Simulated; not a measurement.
W$_{2}$CO$_{2}$:
```yaml
crystal:
  lattice:
    - [2.87980, 0.00000, 0.00000]
    - [-1.43990, 2.49398, 0.00000]
    - [0.00000, 0.00000, 37.00000]
  atoms:
    - { symbol: O, position: [0.00000, 0.00000, 0.42901] }
    - { symbol: W, position: [0.66667, 0.33333, 0.46223] }
    - { symbol: C, position: [0.00000, 0.00000, 0.50000] }
    - { symbol: W, position: [0.33333, 0.66667, 0.53777] }
    - { symbol: O, position: [0.00000, 0.00000, 0.57099] }
```
The layer is periodic in x and y and isolated along z.

Relaxed with PBE.

Q: All from PBE in a plane-wave PAW code, unless another level is named. Give the electronic character.

A: no gap: a semimetal when spin–orbit coupling is left out.

Q: Give the work function.

A: 6.94 eV.

Q: And the gap with spin–orbit coupling?

A: about 0.21 eV on the mesh and path.

Space group P-3m1 (M2XT2 MXene (hcp sites)-type). The layer was typed in or built on a layer type; whether it exists free-standing was not checked. The PBE relaxation kept the symmetry of its start; whether a distortion lowers the energy is not shown. The run is not spin-polarised. No Hubbard U is applied. Spin–orbit coupling is left out wherever it is not named.

Potentials: the later of the program's two PAW sets.
